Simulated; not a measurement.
The relaxed structure here is a generated cell of Be: the first start was made by placing the elements on the sites of a structure type, and the end was not matched to a known phase here, so it may be hypothetical. Known forms of Be include space group No. 194.

The end point of a relaxation of Be. Space group Im-3m (No. 229), bcc (W type). The numbers are results of r2SCAN (plane waves to 500 eV, PAW, scalar-relativistic), not measurements.

Space group Im-3m (No. 229); a = 2.500 Å, b = 2.500 Å, c = 2.500 Å, α = 90.00°, β = 90.00°, γ = 90.00°

```json
[
 {"atom": "Be", "site": "2a", "symmetry": "m-3m", "x": "0.0000", "y": "0.0000", "z": "0.0000"}
]
```
(The calculation used a cell of 1 atom; values per cell refer to that cell.)

```json
{
  "volume_per_atom": "7.81 Å³",
  "density": "1.92 g/cm³",
  "band_gap": "no gap (metallic)",
  "Density of states at the Fermi level": "about 0.074 states/eV/atom (0.05 eV Fermi–Dirac broadening, 26×26×26 k-mesh)",
  "shortest_distances": "Be–Be 2.16 Å",
  "k-mesh": "26×26×26"
}
```

No spin polarisation in the result.

The run could not lose the symmetry of its start, so the end can be a saddle point.

It was reached from a disturbed copy of a Fmmm (No. 69) cell, against which it lies -0.26 eV/atom.
